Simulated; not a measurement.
### Question
C in space group R-3m (No. 166; C on 6c, C on 6c) is relaxed with the unnamed program at the PBE+D3(BJ) level (PAW). What lattice parameters of the conventional cell result?

### Answer
a = 2.465 Å, c = 20.884 Å.

### Question
Give the free coordinates with the occupied sites.

### Answer
In one choice of origin and axes:

| atom | site | symmetry | x | y | z |
|---|---|---|---|---|---|
| C | 6c | 3m | 0.0000 | 0.0000 | 0.0810 |
| C | 6c | 3m | 0.0000 | 0.0000 | 0.2523 |

### Question
Is it a metal or does it have a gap at this level?

### Answer
No gap at this level.

The first step of the workflow began from a Materials Project structure, measured or hypothetical; the Crystallography Open Database files this formula in space group No. 166, but the cells were not matched. It is not the phase usual at ambient conditions (space group No. 194, 227). The PBE+D3(BJ) relaxation kept the symmetry of its start; its stability against distortions is not shown here.

Potentials: the later of the program's two PAW sets.
